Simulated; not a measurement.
# Property card for two-dimensional Zr2S

Zr₂S:
```
CELL_PARAMETERS angstrom
      3.54227     0.00000     0.00000
     -1.77113     3.06769     0.00000
      0.00000     0.00000    32.00000
ATOMIC_POSITIONS crystal
  Zr 0.66667 0.33333 0.45654
  S  0.00000 0.00000 0.50000
  Zr 0.33333 0.66667 0.54346
```
The layer is periodic in x and y and isolated along z.

Method: r²SCAN+D4 in a plane-wave PAW code. Lattice and atoms are relaxed at this level; other levels are named.

Structure:

* **In-plane lattice**: a = 3.542 Å
* **Distance between the outermost nuclei**: 2.78 Å

Electronic structure:

- Electronic character = metallic
- Work function = 4.20 eV
- Gap with spin–orbit coupling = none

Charges:

Bader charges: Zr +0.98, S -1.97 e

Space group P-3m1 (1T M2X-type). The layer was typed in or built on a layer type; whether it exists free-standing was not checked. The cell was relaxed with r²SCAN+D4 under the symmetry of its start; whether a distortion lowers the energy is not shown. The run is not spin-polarised. Spin–orbit coupling is left out wherever it is not named.

Potentials: the later of the program's two PAW sets.
